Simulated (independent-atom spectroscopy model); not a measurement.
Ion backscattering of EuBr₂

Material: EuBr₂, density 5.453 g/cm³ (from a DFT-relaxed cell). Simulated ion backscattering from a thin film (Rutherford cross sections with L'Ecuyer screening, mean atomic weights, no energy loss or resonances); ideal resolution, and atoms about as light as the ion give no peak.

Conditions: 2 MeV ⁴He ions, scattering angle 120°.

```
energy (keV)  assignment  relative intensity  kinematic factor  cross section (b/sr)
        1721          Br                62.0            0.8603                  2.80
        1848          Eu               100.0            0.9240                  9.02
```

Q: How do the shares of the listed intensity compare with the atomic fractions?

A: Eu: 61.7 % of the intensity, 33.3 % of the atoms; Br: 38.3 % of the intensity, 66.7 % of the atoms. The Rutherford cross section grows roughly as Z².
